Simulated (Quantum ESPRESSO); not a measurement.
Field gradients of SiO2 from the PAW reconstruction of the field gradient on a scalar-relativistic PBE ground state (a modified build of Quantum ESPRESSO, JTH datasets). The input of pw.x:

```
&CONTROL
  calculation = 'scf'
  prefix = 'x'
  pseudo_dir = './pseudo'
  outdir = './out'
  tprnfor = .true.
/
&SYSTEM
  ibrav = 0
  nat = 12
  ntyp = 2
  ecutwfc = 45
  ecutrho = 180
  occupations = 'fixed'
  nbnd = 36
/
&ELECTRONS
  conv_thr = 1e-11
/
ATOMIC_SPECIES
Si 28.085 Si.GGA_PBE-JTH.UPF
O 15.999 O.GGA_PBE-JTH.UPF
CELL_PARAMETERS angstrom
    4.975590000000     0.000000000000     0.000000000000
    0.000000000000     4.975590000000     0.000000000000
    0.000000000000     0.000000000000     6.900890000000
ATOMIC_POSITIONS crystal
Si     0.202434606248     0.202434606248     0.000000000000
Si     0.297565393752     0.702434606248     0.750000000000
Si     0.797565393752     0.797565393752     0.500000000000
Si     0.702434606248     0.297565393752     0.250000000000
O      0.610390000000     0.738240000000     0.682040000000
O      0.761760000000     0.110390000000     0.432040000000
O      0.389610000000     0.261760000000     0.182040000000
O      0.238240000000     0.889610000000     0.932040000000
O      0.110390000000     0.761760000000     0.567960000000
O      0.261760000000     0.389610000000     0.817960000000
O      0.889610000000     0.238240000000     0.067960000000
O      0.738240000000     0.610390000000     0.317960000000
K_POINTS automatic
5 5 4 0 0 0
```
The cell was made here from a computed Materials Project entry: Si1 and its equivalents moved by 0.04 Å along (0.71, 0.71, 0.00), space group kept. The parent is SiO2 in P4₃2₁2. Stability against distortions was not tested.

Vzz is the sum of three terms, each taken along its main axis: the smooth valence density, the ions (nucleus and frozen core) with the augmentation charges of all other spheres, and the all-electron minus smooth density in the atom's own sphere. The split hangs on the datasets.  Cores are frozen. Against all-electron runs on small test molecules, this scheme's |Vzz| missed by −6 % on Si, −2 to +6 % on O. Where η passes 0.9 the sign of Vzz means little.

| site | smooth valence density | ions and other spheres | own sphere | Vzz (a.u.) |
|---|---|---|---|---|
| O (atoms 5, 6, 7, 8, 9, 10, …) | -0.415 | 0.654 | [?] | [?] |

Task: Fill in the missing entries.

Result: 
- O (atoms 5, 6, 7, 8, 9, 10, …), own sphere: 0.672
- O (atoms 5, 6, 7, 8, 9, 10, …), Vzz (a.u.): 0.911
